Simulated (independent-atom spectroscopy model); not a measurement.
**K₂WCl₆: microprobe k-ratios**

Material: K₂WCl₆, density 3.314 g/cm³ (from a DFT-relaxed cell). Simulated microprobe data: single-scattering Monte Carlo (8000 tracks, Dirac elastic cross sections, Joy-Luo stopping), k-ratios against notional pure-element standards, absorption on the way out, no fluorescence or Coster-Kronig feeding. H to Be give no line.

Input settings:

```yaml
task: "epma"
elements: ["K", "W", "Cl"]
counts: [2, 1, 6]
density: 3.314   # g/cm^3
beam_energy: 15.0   # keV
take_off_angle: 40   # deg
```

Beam 15 keV at normal incidence, take-off angle 40°.

```
 line  mass share (%)  k-ratio  k / mass fraction  escaping fraction  mean depth (nm)
 K Kα            16.5    0.145               0.88               0.77              490
 W Mα            38.7    0.345               0.89               0.80              530
Cl Kα            44.8    0.395               0.88               0.76              510
```

Run: 0.75 s of CPU time on 1 thread of Intel(R) Xeon(R) Processor @ 2.60GHz (shared host), peak memory 0.87 GiB. The time includes the standards where they had not yet been cached.
